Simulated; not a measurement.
Electric field gradients in ZrRh$_{3}$

Theory: DFT PBEsol, scalar-relativistic, plane waves, PAW. Plane waves to 420 eV; Γ-centred k mesh 12×12×12; Fermi-Dirac smearing of 0.15 eV. No spin polarisation.

Equilibrium structure at this level:
```
Zr Rh
1.0
     3.90742    0.00000    0.00000
     0.00000    3.90742    0.00000
     0.00000    0.00000    3.90742
Zr Rh
1 3
Cartesian
  0.0000 0.0000 0.0000
  0.0000 1.9537 1.9537
  1.9537 0.0000 1.9537
  1.9537 1.9537 0.0000
```

In a metal these results depend on the k mesh and the smearing. Spin–orbit coupling is left out, which matters for gradients at heavy nuclei.

Give V_zz (10²¹ V/m²) and the asymmetry η at each distinct site.

Results:

| atom | V_zz | η |
| --- | --- | --- |
| Zr (atom 1) | 0.000 | zero by symmetry |
| Rh (atom 2) | -3.99 | 0.00 |

Cost: 1 run of about 0.086 core-minutes, on Intel Xeon 6975P-C (Granite Rapids) (shared hosts).